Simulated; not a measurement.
Here is the system:

CdNi$_{3}$N:
```cif
data_CdNNi3
_chemical_formula_sum 'Cd1 Ni3 N1'
_space_group_name_H-M_alt 'P 1'
_space_group_IT_number 1
_cell_length_a 3.85637
_cell_length_b 3.85637
_cell_length_c 3.85637
_cell_angle_alpha 90.000
_cell_angle_beta 90.000
_cell_angle_gamma 90.000
loop_
_space_group_symop_operation_xyz
  'x, y, z'
loop_
_atom_site_label
_atom_site_type_symbol
_atom_site_fract_x
_atom_site_fract_y
_atom_site_fract_z
_atom_site_occupancy
Cd1 Cd 0.00000 0.00000 0.00000 1
Ni1 Ni 0.50000 0.50000 0.00000 1
Ni2 Ni 0.00000 0.50000 0.50000 1
Ni3 Ni 0.50000 0.00000 0.50000 1
N1 N 0.50000 0.50000 0.50000 1
```

This is the PBE-relaxed structure.

Task: All from DFT-PBE with PAW potentials, unless another level is named. Give the electronic character.

Result: metallic (no gap).

Task: Predict the density of states at the Fermi level.

Result: 0.55 states/eV per atom (mean over ±0.08 eV).

Task: Next, the formation energy from the elements (no fitted shifts)?

Result: -0.054 eV/atom.

Task: What about the gap with spin–orbit coupling?

Result: none (metallic).

Space group Pm-3m (anti-perovskite). The workflow started from a Materials Project entry (that database holds measured and hypothetical structures alike); the Crystallography Open Database files this formula in space group No. 221, but the cells were not matched. Whether it is the stable phase at ambient conditions was not checked. The PBE relaxation kept the symmetry of its start; of distortions, only those at the zone centre were tested. No spin polarisation was allowed. With an odd number of electrons in the cell and no spin polarisation, the count alone makes it a metal. The references are the lowest solids computed at this level, not always the standard phases (solids in place of the gases). Scalar-relativistic: spin–orbit coupling is off unless named, which matters more the heavier the elements.

Potentials: the later of the program's two PAW sets.
